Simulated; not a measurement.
**Relaxing TiRe**

All numbers below come from an electronic-structure code, DFT PBEsol, scalar-relativistic, plane waves, PAW. Settings: 420 eV cutoff, 14×14×14 k-mesh, Gaussian smearing of 0.10 eV, no spin polarisation.

What was changed: relaxed at 20 GPa.

Spin–orbit coupling is left out, which can shift energies with elements as heavy as these.

Other phases may be more stable at this pressure.

Command:

```bash
dft run input.yaml --threads 1 --pin off --max-ram 2560MiB --backend cpu --events-out ev --progress --plain --runs-dir out
```

Input:

```yaml
crystal:
  lattice:
    - [3.010773807, 0.0, 0.0]
    - [0.0, 3.010773807, 0.0]
    - [0.0, 0.0, 3.010773807]
  atoms:
    - { symbol: Ti, position: [0.5, 0.5, 0.5] }
    - { symbol: Re, position: [0.0, 0.0, 0.0] }
basis:
  ecutwfc: 420
kpoints:
  mp_grid: { grid: [14, 14, 14] }
hamiltonian:
  xc: pbesol
scf:
  occupations: { method: gaussian, width: 0.1 }
output:
  forces: true
  stress: true
  eigenvalues: true
relax:
  adjacent_minimum: "off"
  f_tol: 0.008
  max_steps: 50
  cell: { stress_tol: 0.08, p_target: 20.0 }
```

F is the free energy. Steps run on the plane waves of an earlier cell, but the last one, and at times one on the way, on a freshly chosen basis, so a repeated geometry can differ a little in energy. The relaxation lowers the enthalpy F + PV at the target pressure, so F itself can rise.

Steps:

```
step F − F(1) (eV) largest force component (eV/Å) V (Å³/atom) P (GPa)
   1         0.0000                           0.000       13.646    20.33
   2        -0.0072                           0.000       13.675    19.64
   3        -0.0035                           0.000       13.660    20.00
   4        -0.0035                           0.000       13.660    20.00
```

Relaxed structure:

```cif
data_structure
_symmetry_space_group_name_H-M 'P 1'
_symmetry_Int_Tables_number 1
_cell_length_a 3.0118
_cell_length_b 3.0118
_cell_length_c 3.0118
_cell_angle_alpha 90.000
_cell_angle_beta 90.000
_cell_angle_gamma 90.000
_cell_volume 27.32
loop_
_atom_site_label
_atom_site_type_symbol
_atom_site_fract_x
_atom_site_fract_y
_atom_site_fract_z
_atom_site_occupancy
Ti1 Ti 0.50000 0.50000 0.50000 1
Re1 Re 0.00000 0.00000 0.00000 1
```

It takes space group Pm-3m (No. 221, cubic). The conventional cell has a = 3.012 Å, b = 3.012 Å, c = 3.012 Å, α = 90.00°, β = 90.00°, γ = 90.00°. Ti (site symmetry m-3m) has 8 Re at 2.61 Å as nearest neighbours. Re (site symmetry m-3m) has 8 Ti at 2.61 Å as nearest neighbours.

The run converged. The run took 16 s on 1 thread of Arm Neoverse V1 (shared host), peak memory 0.36 GiB.